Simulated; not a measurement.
SnSe (rock salt)

```xyz
2
Lattice="0.0000 3.0304 3.0304 3.0304 0.0000 3.0304 3.0304 3.0304 0.0000" Properties=species:S:1:pos:R:3 pbc="T T T"
Sn     3.0304     3.0304     3.0304
Se     0.0000     0.0000     0.0000
```

Level of theory: PBE (plane waves to 420 eV, PAW, scalar-relativistic). DFPT wavenumbers on a 10×10×10 k mesh, in cm⁻¹ and rounded to 5; i marks imaginary ones, q is in fractions of the reciprocal vectors of the cell shown, and the three acoustic modes at Γ are left out. At this level the bands of SnSe touch or barely overlap. SnSe was relaxed with its symmetry unable to fall. The relaxation of SnSe began in P3_121 and ended in this group. This is one of several known forms of SnSe; the measured ambient cells at hand have space group No. 62.

Task: Does any mode at Γ, L = (0.5, 0.0, 0.0), X = (0.5, 0.5, 0.0) come out imaginary?

Result: Unstable at this level: the lowest mode is 30i cm⁻¹ at Γ.

Task: List the wavenumbers at Γ, L = (0.5, 0.0, 0.0), X = (0.5, 0.5, 0.0), with degeneracies.

Result: 
| q | wavenumbers (cm⁻¹) |
|---|---|
| Γ | 30i (×3) |
| L = (0.5, 0.0, 0.0) | 65 (×2), 120 (×2), 130, 135 |
| X = (0.5, 0.5, 0.0) | 30 (×2), 30, 60 (×2), 80 |
